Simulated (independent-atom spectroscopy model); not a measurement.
Simulated: specular X-ray reflectivity by Parratt recursion with Névot-Croce roughness and Henke factors; no beam divergence or background; θ is the grazing angle of incidence, not 2θ. Photon energy 8047.8 eV (λ = 1.5406 Å).

Q: A film of W lies on MgO (density 3.58 g/cm³, roughness 0.21 nm). What thickness, density and surface roughness give this curve?

(θ (°), log₁₀ R): (0.100, -0.02), (0.150, -0.02), (0.200, -0.03), (0.250, -0.04), (0.300, -0.06), (0.350, -0.07), (0.400, -0.10), (0.450, -0.14), (0.500, -0.25), (0.550, -0.67), (0.600, -1.41), (0.650, -1.07), (0.700, -1.29), (0.750, -2.11), (0.800, -2.30), (0.850, -1.80), (0.900, -1.83), (0.950, -2.25), (1.000, -3.57), (1.050, -2.84), (1.100, -2.40), (1.150, -2.41), (1.200, -2.77), (1.250, -3.85), (1.300, -3.62), (1.350, -2.99), (1.400, -2.89), (1.450, -3.11), (1.500, -3.71), (1.550, -4.38), (1.600, -3.60), (1.650, -3.36), (1.700, -3.42), (1.750, -3.75), (1.800, -4.30), (1.850, -4.18), (1.900, -3.84), (1.950, -3.77), (2.000, -3.91), (2.050, -4.23), (2.100, -4.45), (2.150, -4.29), (2.200, -4.15), (2.250, -4.16), (2.300, -4.32), (2.350, -4.53), (2.400, -4.59), (2.450, -4.50), (2.500, -4.45), (2.550, -4.51)

A: The curve was made with thickness 15.2 nm, density 16.58 g/cm³ and roughness 0.67 nm. In a fit the fringe spacing fixes the thickness, the fringe contrast, and the critical angle where the film's is the higher one, the density, and the decay at high angle the roughness. Three successive clear minima on this grid, from 1.8° to 2.4°, give λ/(2Δsin θ) ≈ 15 nm without a refraction correction.
